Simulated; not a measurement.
Cs$_{2}$SnI$_{6}$ in space group Fm-3m (No. 225; I on 24e, Cs on 8c, Sn on 4a) at seven volumes, plane-wave PAW HSE06, atoms relaxed at each in a fixed cubic cell. One row is withheld.

```
V (Å³/atom)  P (GPa)  gap on the k-mesh (eV)
-----------  -------  ----------------------
43.244          0.99                    0.88
44.670          0.56                    0.98
46.095             ?                       ?
47.521         -0.01                    1.17
48.946         -0.21                    1.25
50.372         -0.35                    1.34
51.798         -0.48                    1.41
```

**Question.** Fit the shown pressures and predict the withheld one.

**Answer.** Third-order Birch–Murnaghan: P = (3/2)B₀(x^(7/2) − x^(5/2))[1 + (3/4)(B′ − 4)(x − 1)] with x = (V₀/V)^(2/3). Least squares on the six rows gives V₀ = 47.443 Å³/atom, B₀ = 7.553 GPa, B′ = 7.53. At V = 46.095, x = 1.0194 and P = 0.24 GPa. The run itself gave 0.25 GPa.

**Question.** Do the same for the gap.

**Answer.** A parabola in y = ln(V/V₀) gives E_g = 1.16 + (2.9)y + (-1)y² eV; at y = -0.0288 that is 1.08 eV. The run gave 1.08 eV.

The cell was relaxed with HSE06 under the symmetry of its start. Scalar-relativistic: spin–orbit coupling is off unless named, which matters more the heavier the elements.

Potentials: the later of the program's two PAW sets.
